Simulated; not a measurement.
KMnF3:
```
CELL_PARAMETERS angstrom
     -2.93591     2.93591     4.19862
      2.93591    -2.93591     4.19862
      2.93591     2.93591    -4.19862
ATOMIC_POSITIONS crystal
  K  0.25000 0.75000 0.50000
  K  0.75000 0.25000 0.50000
  Mn 0.50000 0.50000 0.00000
  Mn 0.00000 0.00000 0.00000
  F  0.75000 0.75000 0.00000
  F  0.25000 0.25000 0.00000
  F  0.28190 0.78190 0.06379
  F  0.71810 0.21810 0.93621
  F  0.78190 0.71810 0.50000
  F  0.21810 0.28190 0.50000
```
The run started spin-polarised and ended antiferromagnetic, with the moments of the two Mn atoms antiparallel.

Relaxed with r²SCAN. Special points in fractions of this cell's reciprocal vectors: Γ (0.000, 0.000, 0.000); X (0.000, 0.000, 0.500); P (0.250, 0.250, 0.250); N (0.000, 0.500, 0.000); M (0.500, 0.500, -0.500); S (0.372, 0.628, -0.372); S0 (-0.372, 0.372, 0.372); R (-0.244, 0.244, 0.500); G (0.500, 0.500, -0.244).

List the band energies nearest the valence-band maximum at these points for r²SCAN in a plane-wave PAW code.

In eV from the valence-band maximum; about four levels below and three above (degenerate sets whole), none deeper than 8.9 eV; points with the same levels are listed once.

```
k                            below           above
---  -----------------------------  --------------
Γ ↑  -1.33 -1.33 -1.32 -0.13 -0.12  3.40 4.33 4.33
X ↑        -1.19 -1.18 -0.26 -0.12  4.36 4.36 4.37
P ↑  -1.25 -1.25 -1.19 -0.20 -0.06  4.36 4.36 4.36
N ↑         -1.25 -1.23 -0.02 0.00  4.32 4.33 4.34
M ↑        -1.19 -1.19 -0.29 -0.12  4.37 4.37 4.38
S ↑        -1.21 -1.20 -0.23 -0.06  4.36 4.36 4.37
R ↑        -1.24 -1.19 -0.24 -0.04  4.36 4.36 4.37
```

Space group I4/mcm. The workflow started from a Materials Project entry (that database holds measured and hypothetical structures alike); the Crystallography Open Database copy checked does not list it. COD files the formula under space group No. 221, so this cell is another polymorph or a model. Whether it is the stable phase at ambient conditions was not checked. The cell was relaxed with r²SCAN under the symmetry of its start, as lowered by the spin order; whether a distortion lowers the energy is not shown. The final state is antiferromagnetic, chosen from 5 collinear starts compared on coarse meshes (ties went to the first, and starts can fall back to one state), not a proven ground state. Other orbital occupations within this spin state were not tried. No Hubbard U is applied. Point labels and valley counts follow the cell and symmetry of the run, lower than the named group.

Potentials: the later of the program's two PAW sets.
